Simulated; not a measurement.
input.yaml:

```yaml
crystal:
  lattice:
    - [0.0, 3.5678645616, 3.5678645616]
    - [3.5678645616, 0.0, 3.5678645616]
    - [3.5678645616, 3.5678645616, 0.0]
  atoms:
    - { symbol: Ac, position: [0.0, 0.0, 0.0] }
    - { symbol: As, position: [0.25, 0.25, 0.25] }
basis:
  ecutwfc: 600
  ecutrho_ratio: 5
kpoints:
  mp_grid: { grid: [4, 4, 4] }
hamiltonian:
  xc: hse06
scf:
  occupations: { method: gaussian, width: 0.05 }
output:
  forces: true
  stress: true
  eigenvalues: true
  write_density: true
  write_potential: true
  elf: true
  volumetric_format: npy
```

Launched as:
```sh
dft run input.yaml --threads 4 --pin off --max-ram 6144MiB --backend cpu --events-out ev --progress --plain --runs-dir out
```

The cell came from substitution into a structure type; whether the compound takes it is for experiment to say.

Output, machine lines left out:

```
Pseudopotentials: kind: paw
Pseudopotential: Ac, paw, valence charge 21, recommended cutoff 590 eV (normal), Ac.paw
Pseudopotential: As, paw, valence charge 15, recommended cutoff 420 eV (normal), As.paw
Crystal: 2 atoms, lattice volume = 90.835 Å³
Basis set: ecut = 600 eV, 3071 PW (Γ), exchange–correlation on 96×96×96 points (8 copies of the dense FFT grid, shifted against one another)
Bands: 22, of which v1, the nominal top of the filled ones, is band 18 counted from 1 (17 counted from 0)
Symmetry: 24 space group operations
Space group: F-43m (ITA 216), of the structure as read, at distance tolerance 4.5e-5 Å
k-points: 8 of 64 (time reversal used)
Initial density: superposition of atomic densities (chi_scale 0.1, normalization cell, long waves kept (reshape's long-wave potential 0.00 eV rms))
Initial wavefunctions: pseudopotential atomic-orbital guess
```

```
SCF iter   1: F=—  HF=-20893.126551 eV  |F-HF|=—  |Δ(HF+E_count)|=         —  Δρ=3.72e-2  dr2=1.59e0
SCF iter   2: F=—  HF=-20892.856441 eV  |F-HF|=—  |Δ(HF+E_count)|=   2.70e-1  Δρ=1.60e-2  dr2=3.19e-1
SCF iter   3: F=—  HF=-20892.791755 eV  |F-HF|=—  |Δ(HF+E_count)|=   6.47e-2  Δρ=7.05e-3  dr2=4.95e-2
SCF iter   4: F=—  HF=-20892.783540 eV  |F-HF|=—  |Δ(HF+E_count)|=   8.21e-3  Δρ=1.11e-3  dr2=9.64e-4
SCF iter   5: F=-20892.784210 eV  HF=-20892.784146 eV  |F-HF|=6.44e-5  |Δ(HF+E_count)|=   6.05e-4  Δρ=3.00e-4  dr2=4.31e-5
SCF 1 stopped early in 5 iterations: F = -20892.784210 eV  dr2 = 4.31e-5
SCF iter   1: F=—  HF=-20895.908697 eV  |F-HF|=—  |Δ(HF+E_count)|=         —  Δρ=3.78e-3  dr2=2.26e-2
SCF iter   2: F=—  HF=-20895.896490 eV  |F-HF|=—  |Δ(HF+E_count)|=   1.22e-2  Δρ=1.63e-3  dr2=1.84e-3
SCF iter   3: F=—  HF=-20895.904876 eV  |F-HF|=—  |Δ(HF+E_count)|=   8.39e-3  Δρ=7.11e-4  dr2=3.35e-4
SCF iter   4: F=—  HF=-20895.904775 eV  |F-HF|=—  |Δ(HF+E_count)|=   1.01e-4  Δρ=2.08e-4  dr2=2.91e-5
...
SCF 2 stopped early in 5 iterations: F = -20895.904966 eV  dr2 = 2.80e-6
...
SCF iter   1: F=—  HF=-20895.905211 eV  |F-HF|=—  |Δ(HF+E_count)|=         —  Δρ=3.02e-5  dr2=1.71e-6
SCF iter   2: F=—  HF=-20895.905211 eV  |F-HF|=—  |Δ(HF+E_count)|=   4.29e-7  Δρ=1.27e-5  dr2=1.58e-7
SCF iter   3: F=—  HF=-20895.905212 eV  |F-HF|=—  |Δ(HF+E_count)|=   5.69e-7  Δρ=5.53e-6  dr2=4.67e-8
SCF iter   4: F=-20895.905211 eV  HF=-20895.905211 eV  |F-HF|=1.41e-9  |Δ(HF+E_count)|=   2.01e-8  Δρ=1.47e-6  dr2=2.43e-9
```

```
SCF 3 converged in 4 iterations: F = -20895.905211 eV  dr2 = 2.43e-9
hybrid SCF converged: 2 outer / 9 inner (+5 warm-up), last move |dexx| = 7.31e-7 eV, tail = 1.33e-8 eV
Free energy (F): -20895.905212 eV
Frozen-core exchange: fock
E sigma→0 (E₀):  -20895.905212 eV
Fermi energy:    7.297018 eV
--- Forces (eV/Å), atoms counted from 1 ---
  atom   1  Ac     0.00000000     0.00000000     0.00000000
  atom   2  As     0.00000000     0.00000000     0.00000000
--- Stress (GPa, compression-positive) ---
       -1.551969       0.000000       0.000000
        0.000000      -1.551969       0.000000
        0.000000       0.000000      -1.551969
  P = ⅓ Tr σ = -1.5520 GPa (-15.520 kbar)
```

In short (HSE06): pressure -1.6 GPa, gap on the mesh 1.73 eV.

Run time: 3.1 min on 4 threads of Arm Neoverse N1 (shared host), peak memory 5.3 GiB.

These numbers lack spin–orbit coupling. Pressures of hybrids are less tightly converged.
